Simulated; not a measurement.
GdCd:
```
CELL_PARAMETERS angstrom
      3.75866     0.00000     0.00000
      0.00000     3.75866     0.00000
      0.00000     0.00000     3.75866
ATOMIC_POSITIONS crystal
  Gd 0.50000 0.50000 0.50000
  Cd 0.00000 0.00000 0.00000
```
The run is spin-polarised; directions of the spins, atom by atom: ↓ 0.

Relaxed with r²SCAN.

### Question
Give the Bader charges and basin volumes of the independent atoms, DFT-r²SCAN with PAW potentials.

### Answer


```tsv
atom	Bader charge (e)	Bader volume (Å³)
Gd1	+1.19	21.9
Cd2	-1.19	31.2
```

Space group Pm-3m (CsCl type). The first step of the workflow began from a Materials Project structure, measured or hypothetical; the Crystallography Open Database copy checked does not list it. Whether it is the stable phase at ambient conditions was not checked. The cell was relaxed with r²SCAN under the symmetry of its start; its stability against distortions is not shown here. Magnetic state: ferromagnetic, chosen from 4 collinear starts compared on coarse meshes (ties went to the first, and starts can fall back to one state), not a proven ground state. The 4f shell is in the valence, and the state reached may lie above the lowest one. Other orbital occupations within this spin state were not tried. No Hubbard U is applied. Spin–orbit coupling is left out wherever it is not named.

Potentials: the later of the program's two PAW sets.
